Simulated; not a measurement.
An input:

Input:
```yaml
crystal:
  lattice:
    - [2.7105093914, 0.0, 0.0]
    - [-1.3552546957, 2.3473699901, 0.0]
    - [0.0, 0.0, 8.9121095405]
  atoms:
    - { symbol: Pd, position: [0.0, 0.0, 0.0] }
    - { symbol: Pd, position: [0.0, 0.0, 0.5] }
    - { symbol: Pd, position: [0.3333333333, 0.6666666667, 0.25] }
    - { symbol: Pd, position: [0.6666666667, 0.3333333333, 0.75] }
kpoints:
  mp_grid: { grid: [17, 17, 5] }
basis: { xc_grid: 2 }
hamiltonian:
  xc: lda
  pseudopotentials: { kind: paw }
scf:
  occupations: { method: gaussian, width: 0.1 }
relax:
  f_tol: 0.002
  max_steps: 60
  cell: { stress_tol: 0.015 }
output: { eigenvalues: true }
```

### Question
How many symmetry operations and irreducible k-points will the run report?

### Answer
24 operations, 99 of 1445 k-points.

### Question
With a cutoff of 420 eV, how many plane waves at Γ?

### Answer
1091.

It took very roughly 50 core-seconds on shared server cores.

Space group P6_3/mmc (dhcp (α-La type)). The workflow started from a Materials Project entry (that database holds measured and hypothetical structures alike); the Crystallography Open Database copy checked does not list it. It is not the phase usual at ambient conditions (space group No. 225). The LDA relaxation kept the symmetry of its start; whether a distortion lowers the energy is not shown. The run is not spin-polarised.

Potentials: the later of the program's two PAW sets.

The program is a plane-wave DFT code.
